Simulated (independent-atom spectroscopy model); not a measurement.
Calculated for a thin film: kinematic factor at the mean atomic weight, Rutherford cross section in the laboratory frame with L'Ecuyer screening, area = atoms × cross section. Energy loss, isotope splitting and nuclear resonances are left out, resolution is ideal, and atoms about as light as the ion give no peak. Conditions: 1 MeV ⁴He ions, scattering angle 170°.

Q: Which composition gives this spectrum?

| energy (keV) | relative intensity |
| --- | --- |
| 566 | 1.6 |
| 934 | 100.0 |

In this model the signal per atom, relative to the largest, is 0.0241 for the peak at 566, 1.00 for the peak at 934.

A. ThSi
B. Th₃Si₂
C. ThSi₂
D. Th₃Si

A: B. Assignments: 566 Si, 934 Th. Intensity over signal per atom gives Si 1.6/0.0241 ≈ 67, Th 100.0/1.00 ≈ 100, in the ratio 2 : 3.
